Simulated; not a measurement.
As:
```
CELL_PARAMETERS angstrom
      0.00000     3.00101     3.00101
      3.00101     0.00000     3.00101
      3.00101     3.00101     0.00000
ATOMIC_POSITIONS crystal
  As 0.00000 0.00000 0.00000
  As 0.25000 0.25000 0.25000
```

Relaxed with PBEsol. Special points in fractions of this cell's reciprocal vectors: Γ (0.000, 0.000, 0.000); X (0.500, 0.000, 0.500); U (0.625, 0.250, 0.625); K (0.375, 0.375, 0.750); L (0.500, 0.500, 0.500); W (0.500, 0.250, 0.750).

**Question.** List the band energies nearest the Fermi level at these points for plane-wave PAW PBEsol with spin–orbit coupling.

**Answer.** In eV from the Fermi level; about four levels below and three above (degenerate sets whole), none deeper than 8.9 eV; points with the same levels are listed once.

| k | below | above |
|---|---|---|
| Γ | -1.99 -1.99 -1.99 -1.99 | 0.50 0.50 0.79 0.79 0.79 0.79 |
| X | -0.66 -0.66 -0.66 -0.66 | 5.38 5.38 5.38 5.38 |
| U | -3.90 -3.90 -0.55 -0.55 | 1.59 1.59 3.96 3.96 |
| L | -2.98 -2.98 -2.65 -2.65 | 1.86 1.86 2.04 2.04 |
| W | -4.70 -4.70 -4.61 -4.61 | 1.11 1.11 1.31 1.31 |

Space group Fd-3m (diamond). The start of the workflow was typed in or built on a structure type; neither database checked (COD, Materials Project) lists it. It is not the phase usual at ambient conditions (space group No. 166). Symmetry was held in the PBEsol relaxation. At this level the phase is mechanically unstable.

Potentials: the earlier of the program's two PAW sets. The files were generated under PBE; for other functionals the program regenerates the frozen cores, and for LDA and PBEsol the local potential too.
